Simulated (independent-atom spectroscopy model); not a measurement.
Simulated ion backscattering from a thin film (Rutherford cross sections with L'Ecuyer screening, mean atomic weights, no energy loss or resonances); ideal resolution, and atoms about as light as the ion give no peak. Conditions: 2 MeV ⁴He ions, scattering angle 170°.

Q: Which composition gives this spectrum?

```tsv
energy (keV)	relative intensity
725	2.1
1194	2.0
1726	100.0
1766	24.5
```

In this model the signal per atom, relative to the largest, is 0.0211 for the peak at 725, 0.0813 for the peak at 1194, 0.817 for the peak at 1726, 1.00 for the peak at 1766.

A. Ag₁₀Te₃PO₈
B. Ag₅TePO₄
C. Ag₁₀TeP₂O₂
D. Ag₁₀TeP₃O₈

A: B. Assignments: 725 O, 1194 P, 1726 Ag, 1766 Te. Intensity over signal per atom gives O 2.1/0.0211 ≈ 98, P 2.0/0.0813 ≈ 24, Ag 100.0/0.817 ≈ 120, Te 24.5/1.00 ≈ 24, in the ratio 4 : 1 : 5 : 1.
